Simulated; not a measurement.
**Sn₂Pt as a host for H**

Level of theory: DFT PBE, scalar-relativistic, plane waves, PAW.

Plane waves to 420 eV, a k mesh through Γ of 10×10×10 on the computed 3-atom cell and Gaussian smearing (0.10 eV); no spin polarisation for the host; each changed cell takes a mesh and smearing chosen by its own gap and starts from the host's moments or customary ones, or runs without spin. Cells and atoms are relaxed to the nearest stationary point that keeps the symmetry of their start (forces under 0.02 to 0.04 eV/Å, stress under 0.1 to 0.2 GPa); energies are at zero smearing, without zero-point or thermal terms.

Relaxed host (gap on the mesh 0 eV):

```xyz
3
Lattice="0.0000 3.2768 3.2768 3.2768 0.0000 3.2768 3.2768 3.2768 0.0000" Properties=species:S:1:pos:R:3 pbc="T T T"
Sn    1.6384    1.6384    1.6384
Sn    4.9151    4.9151    4.9151
Pt    0.0000    0.0000    0.0000
```

Cases: (1) 1 H in a 2×2×1 repeat of the cell, at (0.250 0.250 0.500) in fractions of that repeat, 2.84 Å from the nearest atom of the relaxed host.

**Question.** Give the energy per H taken from half an H2 molecule (negative: uptake is favourable), the swelling and the final surroundings.

**Answer.**
```csv
case,formula,energy per H (eV),ΔV (%),principal strains (%),nearest host atoms of the first H,gap (eV)
1,Sn8HPt4,1.32,-0.2,+0.3 -0.1 -0.3,8 (Sn) from 2.75 Å,0
```

Each ion keeps what symmetry its start has, so a lower place off a symmetric site can be missed, above all for H.

Relaxed structure of case 1:

```cif
data_structure
_symmetry_space_group_name_H-M 'Cmmm'
_symmetry_Int_Tables_number 65
_cell_length_a 9.2367
_cell_length_b 13.0909
_cell_length_c 4.6474
_cell_angle_alpha 90.000
_cell_angle_beta 90.000
_cell_angle_gamma 90.000
_cell_volume 561.95
loop_
_atom_site_label
_atom_site_type_symbol
_atom_site_symmetry_multiplicity
_atom_site_Wyckoff_symbol
_atom_site_fract_x
_atom_site_fract_y
_atom_site_fract_z
_atom_site_occupancy
Sn1 Sn 4 j 0.00000 0.12055 0.50000 1
Sn2 Sn 8 p 0.24220 0.87750 0.00000 1
Sn3 Sn 4 j 0.00000 0.62666 0.50000 1
Pt1 Pt 4 h 0.24211 0.50000 0.50000 1
Pt2 Pt 4 i 0.00000 0.74551 0.00000 1
H1 H 2 a 0.00000 0.00000 0.00000 1
```

Spin-orbit coupling is left out.

Cost: 2 runs of about 15 core-minutes in all, on Arm Neoverse V2 (shared hosts).